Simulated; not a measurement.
A scan (energy against volume; even scaling of the relaxed cell, symmetry kept) gave these values. Computed with PBEsol (plane waves to 420 eV, PAW, scalar-relativistic).

| Property | Value |
|---|---|
| Bulk modulus at fixed cell shape B₀ (third-order Birch-Murnaghan fit) | 139 GPa |
| Pressure derivative B₀′ (fit) | 4.6 |
| Equilibrium volume of the fit | 17.71 Å³/atom |

Problem. Of these crystals, all scanned alike, which one is it?
A. Zr₃N₄ (space group R-3m)
B. Y₅Ge₃ (space group P6_3/mcm)
C. TaN (space group P6/mmm)
D. NbAs₂ (space group C2/m)

Solution. D, NbAs₂ (space group C2/m). The others have, for the bulk modulus at fixed cell shape: TaN 321 GPa, Y5Ge3 76.9 GPa, Zr3N4 221 GPa

All were relaxed with their symmetry unable to fall. At this level the bands of NbAs2 touch or barely overlap. NbAs2 is run without spin polarisation. Spin-orbit coupling is left out. TaN is run without spin polarisation. This P6/mmm cell of TaN is an older, more symmetric description of ε-TaN, not a separate phase; the measured ambient cells at hand have space group No. 189, with the nitrogen atoms shifted off the symmetric sites held here. This structure of Y5Ge3 comes from the Materials Project and wasn't matched to a measured cell, so whether it has been observed is unchecked. This structure of Zr3N4 comes from the Materials Project and wasn't matched to a measured cell, so whether it has been observed is unchecked; the measured ambient cells at hand have space group No. 220. Y5Ge3 is run without spin polarisation. Zr3N4 is run without spin polarisation. With the shape held, the modulus is that of even scaling; a crystal free to change shape is softer.

(Under strain, the slope of the energy per volume gives the stress and its curvature an elastic modulus.)
